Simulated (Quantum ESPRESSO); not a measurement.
# Quadrupole interaction in LiBH4 (changed cell)

```yaml
crystal:
  lattice:
    - [6.95080, 0.00000, 0.00000]
    - [0.00000, 4.33804, 0.00000]
    - [0.00000, 0.00000, 6.62037]
  atoms:
    - { symbol: Li, position: [0.15976, 0.25000, 0.10909] }
    - { symbol: Li, position: [0.84024, 0.75000, 0.89091] }
    - { symbol: Li, position: [0.34024, 0.75000, 0.60909] }
    - { symbol: Li, position: [0.65976, 0.25000, 0.39091] }
    - { symbol: B, position: [0.30346, 0.25000, 0.42830] }
    - { symbol: B, position: [0.69654, 0.75000, 0.57170] }
    - { symbol: B, position: [0.19654, 0.75000, 0.92830] }
    - { symbol: B, position: [0.80346, 0.25000, 0.07170] }
    - { symbol: H, position: [0.30098, 0.52526, 0.92741] }
    - { symbol: H, position: [0.69902, 0.47474, 0.07259] }
    - { symbol: H, position: [0.19902, 0.47474, 0.42741] }
    - { symbol: H, position: [0.80098, 0.52526, 0.57259] }
    - { symbol: H, position: [0.80098, 0.97474, 0.57259] }
    - { symbol: H, position: [0.19902, 0.02526, 0.42741] }
    - { symbol: H, position: [0.69902, 0.02526, 0.07259] }
    - { symbol: H, position: [0.30098, 0.97474, 0.92741] }
    - { symbol: H, position: [0.90818, 0.25000, 0.92438] }
    - { symbol: H, position: [0.09182, 0.75000, 0.07562] }
    - { symbol: H, position: [0.59182, 0.75000, 0.42438] }
    - { symbol: H, position: [0.40818, 0.25000, 0.57562] }
    - { symbol: H, position: [0.39567, 0.25000, 0.27832] }
    - { symbol: H, position: [0.60433, 0.75000, 0.72168] }
    - { symbol: H, position: [0.10433, 0.75000, 0.77832] }
    - { symbol: H, position: [0.89567, 0.25000, 0.22168] }
```
The cell was made here from a computed Materials Project entry: H21 and its equivalents moved by 0.04 Å along (-0.71, 0.00, 0.70), space group kept. The parent is LiBH4 in Pnma; whether this form has been observed was not checked. Stability against distortions was not tested.

Convention: |Vzz| is the largest principal value, η_Q = (Vxx − Vyy)/Vzz, |C_Q| = |eQVzz/h|. Cores are frozen. Against all-electron runs on small test molecules, this scheme's |Vzz| missed by −3 to +1 % on H.

Quadrupole moments taken as inputs (sizes, barn, from the tables of PySCF and pymatgen): ⁷Li 0.0401, ¹¹B 0.0406, ²H 0.00286.

What do the calculations give at each independent site (field gradients by a PBE PAW density (pw.x of a modified build of Quantum ESPRESSO, JTH datasets) with the all-electron reconstruction of Petrilli and co-workers, 30 Ha, k-mesh 4×5×4 through Γ)?


| site | site symmetry | Vzz (a.u.) | η_Q | ∣C_Q∣ (MHz) |
|---|---|---|---|---|
| Li (atoms 1, 2, 3, 4) | m | under 0.02 | – | under 0.19 (⁷Li) |
| B (atoms 5, 6, 7, 8) | m | under 0.02 | – | under 0.19 (¹¹B) |
| H1 (atoms 9, 10, 11, 12, 13, 14, …) | 1 | 0.182 | 0.16 | 0.12 (²H) |
| H2 (atoms 17, 18, 19, 20) | m | 0.178 | 0.03 | 0.12 (²H) |
| H3 (atoms 21, 22, 23, 24) | m | 0.212 | 0.21 | 0.14 (²H) |
